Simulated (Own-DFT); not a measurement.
# Which defects push the lattice out? 2H SiC

Calculated, not measured: single-point runs of Own-DFT, a retired in-house plane-wave DFT program that no person has reviewed, on unrelaxed cells, without spin or spin-orbit coupling.

All runs used: PBE; PseudoDojo norm-conserving scalar-relativistic files; cutoff 42 hartree; 4 x 4 x 3 k mesh centred on Gamma; Fermi-Dirac smearing of 0.1 eV.

Keep in mind (not all hold for every row): not probed for a lower state with spin; forces on such cells moved up to 12 meV/angstrom on a denser k mesh; forces on such cells passed a denser k mesh, each cell not checked; stress not checked against mesh or cutoff.

All runs share one cell, with vectors in Å (9.248, 0.000, 0.000); (-4.624, 8.009, 0.000); (0.000, 0.000, 10.068) and a volume of 745.7 Å³. Atoms were moved at random from their sites; u is the rms move along one axis. The defect's site can differ from row to row.

```
cell,formula,u (Å),P (GPa)
no defect,C36Si36,0.0294,3.88
no defect,C36Si36,0.0576,6.17
no defect,C36Si36,0.0636,7.29
two Al on a Si site each,Al2C36Si34,0.0292,5.95
two Al on a Si site each,Al2C36Si34,0.0322,?
two Al on a Si site each,Al2C36Si34,0.0495,7.65
two Al on a Si site each,Al2C36Si34,0.0515,7.82
one C on a Si site and one Si on a C site,C36Si36,0.0332,7.45
one C on a Si site and one Si on a C site,C36Si36,0.0515,8.57
one C on a Si site and one Si on a C site,C36Si36,0.0521,8.62
two N on a C site each,C34N2Si36,0.0303,2.92
two N on a C site each,C34N2Si36,0.0488,4.27
two N on a C site each,C34N2Si36,0.0531,4.66
one C vacancy,C35Si36,0.0287,3.54
one C vacancy,C35Si36,0.0303,3.78
one C vacancy,C35Si36,0.0310,3.74
```

## Worked fit

P = P0 + c u² + a shift for each defect gives P0 = 3.12 GPa, c = 971 ± 47 GPa/Å² and a scatter of 0.16 GPa. The shifts, and each times the cell's volume:

- one C on a Si site and one Si on a C site: 3.00 ± 0.13 GPa, 14.0 eV
- two Al on a Si site each: 2.10 ± 0.13 GPa, 9.8 eV (4.9 eV for each of its 2 sites)
- one C vacancy: -0.30 ± 0.16 GPa, -1.4 eV (not resolved)
- two N on a C site each: -1.15 ± 0.13 GPa, -5.4 eV (-2.7 eV for each of its 2 sites)

Against the defect-free cell, a freed cell would be larger where the shift is positive and smaller where it is negative (160.2 GPa Å³ is 1 eV). The atoms around the defects weren't relaxed, which would change these numbers.

## Withheld run

Asked: what pressure belongs in the blank (two Al on a Si site each, u = 0.0322 Å)?

From the fit: 6.22 ± 0.19 GPa. DFT gave 6.08 GPa.
